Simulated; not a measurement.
SiGeC2:
```
CELL_PARAMETERS angstrom
      3.15602     0.00000     0.00000
      0.00000     3.15602     0.00000
      0.00000     0.00000     4.45312
ATOMIC_POSITIONS crystal
  Si 0.00000 0.00000 0.00000
  C  0.50000 0.00000 0.23635
  Ge 0.50000 0.50000 0.50000
  C  0.00000 0.50000 0.76365
```

Tensor components refer to the Cartesian frame of this cell.

### Question
Give the high-frequency dielectric tensor and the Born effective charge tensors of the independent atoms from DFPT, PBEsol in a plane-wave PAW code.

### Answer

ε∞:
```
7.58  0.00  0.00
0.00  7.58  0.00
0.00  0.00  7.63
```
Z* of atom 1 (Si), rows: field, columns: displacement, in e:
```
2.73  0.00  0.00
0.00  2.73  0.00
0.00  0.00  2.81
```
Z* of atom 2 (C), rows: field, columns: displacement, in e:
```
-2.69   0.00   0.00
 0.00  -2.57   0.00
 0.00   0.00  -2.67
```
Z* of atom 3 (Ge), rows: field, columns: displacement, in e:
```
2.54  0.00  0.00
0.00  2.54  0.00
0.00  0.00  2.53
```

Space group P-4m2. The start of the workflow was typed in or built on a structure type; neither database checked (COD, Materials Project) lists it. Whether it is the stable phase at ambient conditions was not checked. The PBEsol relaxation kept the symmetry of its start; its stability against distortions is not shown here. Spin–orbit coupling is left out wherever it is not named.

Potentials: the earlier of the program's two PAW sets. The files were generated under PBE; for other functionals the program regenerates the frozen cores, and for LDA and PBEsol the local potential too.
